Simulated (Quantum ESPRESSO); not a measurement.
Field gradients of CdSe$_{2}$ from the PAW reconstruction of the field gradient on a scalar-relativistic PBE ground state (a modified build of Quantum ESPRESSO, JTH datasets). The input of pw.x:

```
&CONTROL
  calculation = 'scf'
  prefix = 'x'
  pseudo_dir = './pseudo'
  outdir = './out'
  tprnfor = .true.
/
&SYSTEM
  ibrav = 0
  nat = 12
  ntyp = 2
  ecutwfc = 40
  ecutrho = 160
  occupations = 'fixed'
  nbnd = 52
/
&ELECTRONS
  conv_thr = 1e-11
/
ATOMIC_SPECIES
Cd 112.414 Cd.GGA_PBE-JTH.UPF
Se 78.971 Se.GGA_PBE-JTH.UPF
CELL_PARAMETERS angstrom
    6.746920000000     0.000000000000     0.000000000000
    0.000000000000     6.746920000000     0.000000000000
    0.000000000000     0.000000000000     6.746920000000
ATOMIC_POSITIONS crystal
Cd     0.500000000000     0.500000000000     0.000000000000
Cd     0.000000000000     0.500000000000     0.500000000000
Cd     0.000000000000     0.000000000000     0.000000000000
Cd     0.500000000000     0.000000000000     0.500000000000
Se     0.102520000000     0.897480000000     0.397480000000
Se     0.897480000000     0.102520000000     0.602520000000
Se     0.397480000000     0.102520000000     0.897480000000
Se     0.602520000000     0.897480000000     0.102520000000
Se     0.602520000000     0.602520000000     0.602520000000
Se     0.397480000000     0.397480000000     0.397480000000
Se     0.897480000000     0.397480000000     0.102520000000
Se     0.102520000000     0.602520000000     0.897480000000
K_POINTS automatic
4 4 4 0 0 0
```
The cell comes from the Materials Project (a computed structure). It is CdSe2 in Pa-3; whether this form has been observed was not checked. Stability against distortions was not tested.

Vzz is the sum of three terms, each taken along its main axis: the smooth valence density, the ions (nucleus and frozen core) with the augmentation charges of all other spheres, and the all-electron minus smooth density in the atom's own sphere. The split hangs on the datasets.  Cores are frozen. Cd, Se had no test against all-electron runs.

```json
[
 {"site": "Cd (atoms 1, 2, 3, 4)", "smooth valence density": "0.015", "ions and other spheres": "-0.018", "own sphere": "?", "Vzz (a.u.)": "?"},
 {"site": "Se (atoms 5, 6, 7, 8, 9, 10, …)", "smooth valence density": "0.080", "ions and other spheres": "0.042", "own sphere": "?", "Vzz (a.u.)": "?"}
]
```

Task: What belongs in the gaps?

Result: 
- Cd (atoms 1, 2, 3, 4), own sphere: 0.130
- Cd (atoms 1, 2, 3, 4), Vzz (a.u.): 0.127
- Se (atoms 5, 6, 7, 8, 9, 10, …), own sphere: 4.703
- Se (atoms 5, 6, 7, 8, 9, 10, …), Vzz (a.u.): 4.826
